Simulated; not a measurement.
Data:

GaN:
```
GaN
1.0
    5.47050     0.00000     0.00000
    0.00000     5.47050     0.00000
    0.00000     0.00000     3.18330
Ga N
4 4
Direct
  0.32060   0.67940   0.00000
  0.67940   0.32060   0.00000
  0.82060   0.82060   0.50000
  0.17940   0.17940   0.50000
  0.31751   0.31751   0.00000
  0.68249   0.68249   0.00000
  0.18249   0.81751   0.50000
  0.81751   0.18249   0.50000
```

This is the PBEsol-relaxed structure.

Task: All from PBEsol in a plane-wave PAW code, unless another level is named. Give the bulk modulus (Birch–Murnaghan fit).

Result: 174 GPa.

Task: Give the highest zone-centre frequency (without LO–TO term).

Result: 729 cm⁻¹.

Space group P4_2/mnm. The start of the workflow was typed in or built on a structure type; neither database checked (COD, Materials Project) lists it. It is not the phase usual at ambient conditions (space group No. 186, 216). Symmetry was held in the PBEsol relaxation; phonons on a q-mesh show no instability.

Potentials: the earlier of the program's two PAW sets. The files were generated under PBE; for other functionals the program regenerates the frozen cores, and for LDA and PBEsol the local potential too.
